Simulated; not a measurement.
A starting guess for Pd:

```
CELL_PARAMETERS angstrom
      0.00000     2.85855     2.85855
      2.85855     0.00000     2.85855
      2.85855     2.85855     0.00000
ATOMIC_POSITIONS crystal
  Pd 0.00000 0.00000 0.00000
  Pd 0.25000 0.25000 0.25000
```

Problem. What pressure does plane-wave PAW PBE find here?

Solution. 3.5 GPa.

Problem. Cell and atoms are relaxed under the start's symmetry. What changes?

Solution. The volume grows by 4.9 % and the energy changes by -12 meV/atom; space group Fd-3m. Structure at the end of this first relaxation, on a coarse k-mesh:
```
CELL_PARAMETERS angstrom
      0.00000     2.90419     2.90419
      2.90419     0.00000     2.90419
      2.90419     2.90419     0.00000
ATOMIC_POSITIONS crystal
  Pd 0.00000 0.00000 0.00000
  Pd 0.25000 0.25000 0.25000
```

The start of the workflow was typed in or built on a structure type; neither database checked (COD, Materials Project) lists it. It is not the phase usual at ambient conditions (space group No. 225). The PBE relaxation kept the symmetry of its start; whether a distortion lowers the energy is not shown. No spin polarisation was allowed.

Potentials: the later of the program's two PAW sets.
